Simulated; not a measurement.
A starting guess for W:

```
CELL_PARAMETERS angstrom
     -1.57750     1.57750     1.57750
      1.57750    -1.57750     1.57750
      1.57750     1.57750    -1.57750
ATOMIC_POSITIONS crystal
  W  0.00000 0.00000 0.00000
```

**Question.** What pressure does plane-wave PAW PBE find here?

**Answer.** 9.0 GPa.

**Question.** Cell and atoms are relaxed under the start's symmetry. What changes?

**Answer.** The volume grows by 2.8 % and the energy changes by -12 meV/atom; space group Im-3m. Structure at the end of this first relaxation, on a 15×15×15 k-mesh:
```
CELL_PARAMETERS angstrom
     -1.59217     1.59217     1.59217
      1.59217    -1.59217     1.59217
      1.59217     1.59217    -1.59217
ATOMIC_POSITIONS crystal
  W  0.00000 0.00000 0.00000
```

The PBE relaxation kept the symmetry of its start. No spin polarisation was allowed. Scalar-relativistic: spin–orbit coupling is off unless named, which matters more the heavier the elements.

Potentials: the later of the program's two PAW sets.
